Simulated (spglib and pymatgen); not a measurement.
**SiRu: one structure**

```
SiRu
1.0
    4.70860     0.00000     0.00000
    0.00000     4.70860     0.00000
    0.00000     0.00000     4.70860
Si Ru
4 4
Direct
  0.16242   0.33758   0.66242
  0.33758   0.66242   0.16242
  0.66242   0.16242   0.33758
  0.83758   0.83758   0.83758
  0.87059   0.62941   0.37059
  0.62941   0.37059   0.87059
  0.37059   0.87059   0.62941
  0.12941   0.12941   0.12941
```

Question: Give the reciprocal lattice vectors (with 2π) and the volume of the Brillouin zone.

Answer: rows in 1/Å:
```
1.3344  0.0000  0.0000
0.0000  1.3344  0.0000
0.0000  0.0000  1.3344
```

Zone volume 2.376 Å⁻³.

Question: How many irreducible k-points remain of a Γ-centred 6×6×6 mesh, with time reversal?

Answer: 24 of 216.

Coordinates from mp-189 of the Materials Project (computed, not measured). Worked out with spglib and pymatgen to 0.01 Å.
